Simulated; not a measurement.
Consider the following.

```
CELL_PARAMETERS angstrom
      0.00000     2.53112     2.53112
      2.53112     0.00000     2.53112
      2.53112     2.53112     0.00000
ATOMIC_POSITIONS crystal
  S  0.00000 0.00000 0.00000
  Zn 0.50000 0.50000 0.50000
```

**Question.** Find the space group, the conventional cell and the occupied Wyckoff positions.

**Answer.** Cubic, point group m-3m, Pearson symbol cF8, rock salt structure; the primitive cell holds 2 atoms. Sites, in one of the equivalent choices of origin:

Space group Fm-3m (No. 225); a = 5.0622 Å, b = 5.0622 Å, c = 5.0622 Å, α = 90.00°, β = 90.00°, γ = 90.00°

| atom | site | symmetry | x | y | z |
|---|---|---|---|---|---|
| S | 4a | m-3m | 0.0000 | 0.0000 | 0.0000 |
| Zn | 4b | m-3m | 0.5000 | 0.5000 | 0.5000 |

Cell and atoms are relaxed ones (r2SCAN, not spin-polarised, no dispersion term). The cell is a decorated prototype, which may or may not be a known phase. By spglib and pymatgen, symprec 0.01 Å.
